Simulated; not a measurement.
An input:

Input:
```yaml
crystal:
  lattice:
    - [5.2188202777, 0.0, 0.0]
    - [-2.6094101388, 4.5196309383, 0.0]
    - [0.0, 0.0, 4.1702351253]
  atoms:
    - { symbol: Co, position: [0.5, 0.0, 0.0] }
    - { symbol: Co, position: [0.5, 0.5, 0.0] }
    - { symbol: Co, position: [0.0, 0.5, 0.0] }
    - { symbol: Sn, position: [0.0, 0.0, 0.0] }
    - { symbol: Sn, position: [0.3333333333, 0.6666666667, 0.5] }
    - { symbol: Sn, position: [0.6666666667, 0.3333333333, 0.5] }
kpoints:
  mp_grid: { grid: [9, 9, 10] }
  band_path:
    path:
      - [[0.0, 0.0, 0.0], [0.5, 0.0, 0.0], [0.3333333333, 0.3333333333, 0.0], [0.0, 0.0, 0.0], [0.0, 0.0, 0.5], [0.5, 0.0, 0.5], [0.3333333333, 0.3333333333, 0.5], [0.0, 0.0, 0.5]]  # Γ-M-K-Γ-A-L-H-A
      - [[0.5, 0.0, 0.5], [0.5, 0.0, 0.0]]  # L-M
      - [[0.3333333333, 0.3333333333, 0.5], [0.3333333333, 0.3333333333, 0.0]]  # H-K
    npoints: 12
basis: { xc_grid: 2 }
hamiltonian:
  xc: pbesol
  pseudopotentials: { kind: paw }
scf:
  n_extra_bands: 12
  convergence: { dr2_threshold: 0.0000000001 }
  occupations: { method: gaussian, width: 0.1 }
checkpoint: { write: metal.run }
output:
  forces: true
  stress: true
  eigenvalues: true
  cutoff_correction: 700 eV
  dos:
    e_range: [-15.0, 12.0]
    de: 0.05
    nscf_kmesh: { grid: [14, 14, 15] }
    projected: { site_lists: { cell: [Co, Sn] } }
```

How many symmetry operations and irreducible k-points will the run report?

24 operations, 72 of 810 k-points.

With a cutoff of 420 eV, how many plane waves at Γ?

1915.

It took roughly 80 core-seconds on shared server cores.

Space group P6/mmm. Symmetry was held in the PBEsol relaxation. The run is not spin-polarised. Scalar-relativistic: spin–orbit coupling is off unless named, which matters more the heavier the elements.

Potentials: the later of the program's two PAW sets.

The program is a plane-wave DFT code.
